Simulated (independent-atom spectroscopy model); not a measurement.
## Electron backscattering and penetration of CaIrO₃

Material: CaIrO₃, density 8.23 g/cm³ (from a cell in the Crystallography Open Database). Simulated by single-scattering Monte Carlo in a thick homogeneous target (6000 tracks per energy, so values carry statistical noise): Dirac partial-wave elastic cross sections of free atoms and continuous slowing down by the Joy-Luo formula, without straggling or secondary electrons. Tracks are followed down to 3 % of the beam energy or 100 eV, whichever is larger.

Beam tilt 70° from the normal.

| beam (keV) | backscatter coefficient | mean exit energy / beam energy | depth holding 99 % of tracks (nm) | median deposition depth (nm) | radius holding 90 % of exits (nm) |
| --- | --- | --- | --- | --- | --- |
| 15 | 0.62 | 0.83 | 640 | 160 | 350 |
| 30 | 0.65 | 0.84 | 2000 | 480 | 1100 |
| 50 | 0.66 | 0.85 | 4600 | 1100 | 2500 |

Run: 1.6 s of CPU time on 1 thread of Intel(R) Xeon(R) Processor @ 2.60GHz (shared host), peak memory 0.87 GiB.
